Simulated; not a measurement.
Crystals of one structure type (zinc blende) and one family of elements, relaxed and computed with r²SCAN in a plane-wave PAW code.

| crystal | V (Å³/atom) | gap (eV) |
|---|---|---|
| BN | 5.88 | 5.00 |
| AlN | 10.43 | ? |
| GaN | 11.37 | 2.17 |
| BP | 11.67 | 1.41 |
| GaP | 20.25 | 1.84 |
| BiB | 20.68 | 0.39 |
| InAs | 28.49 | 0.08 |

Task: Fit a straight line to E_g against V and predict the withheld value.

Result: Least squares on the 6 shown rows: E_g = -0.179 × V + (4.749), with a scatter of 0.88. For AlN this gives 2.88. The run itself gave 3.94, which is above the line by more than the scatter: volume alone does not fix the gap.

Constructed cells (a structure type filled with these elements, in neither database checked): BiB, zinc blende. All cells were relaxed under the symmetry of their starts (and spin orders); stability against distortions was not tested throughout. Scalar-relativistic: spin–orbit coupling is off unless named, which matters more the heavier the elements.

Potentials: the later of the program's two PAW sets.
